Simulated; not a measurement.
This cell of FeS$_{2}$ (marcasite type, space group Pnnm) is off equilibrium:

```
FeS2
1.0
    4.36746     0.00000     0.00000
    0.00000     5.33315     0.00000
    0.00000     0.00000     3.34448
Fe S
2 4
Direct
  0.50000   0.50000   0.50000
  0.00000   0.00000   0.00000
  0.70718   0.87440   0.50000
  0.19887   0.64063   0.00000
  0.79282   0.37440   0.00000
  0.29282   0.12560   0.50000
```

All values below come from PBEsol (plane waves to 420 eV, PAW, scalar-relativistic). k mesh 6×5×8 (Γ-centred), Fermi-Dirac smearing 0.05 eV. E stands for the smeared free energy. Compression counts positive. FeS2 is run without spin polarisation. FeS2 was relaxed with its symmetry unable to fall. Relaxed FeS2 has the space group of a phase filed in the COD or a table of measured cells, and wasn't matched to it further. The PAW data are the program's earlier set.

**Question.** What forces act on the atoms (eV/Å, Cartesian)?

**Answer.** 
| atom | Fx | Fy | Fz |
|---|---|---|---|
| Fe1 | -0.190 | 0.335 | 0.000 |
| Fe2 | -0.180 | 0.541 | 0.000 |
| S3 | -0.160 | -0.013 | 0.000 |
| S4 | 0.746 | -1.488 | 0.000 |
| S5 | -0.271 | 0.319 | 0.000 |
| S6 | 0.056 | 0.305 | 0.000 |

**Question.** What is the stress tensor (GPa)?

**Answer.** 
```
    0.0     -0.8      0.0
   -0.8      1.3      0.0
    0.0      0.0     -0.6
```
The pressure, a third of the trace, is 0.2 GPa.

**Question.** In it atom 4 sits (-0.036, 0.080, 0.000) Å away from its relaxed site. What is its energy relative to the relaxed cell?

**Answer.** 71 meV/cell.

(A displaced cell: forces are minus the slopes of the energy, force constants its curvatures, and phonons follow from these.)
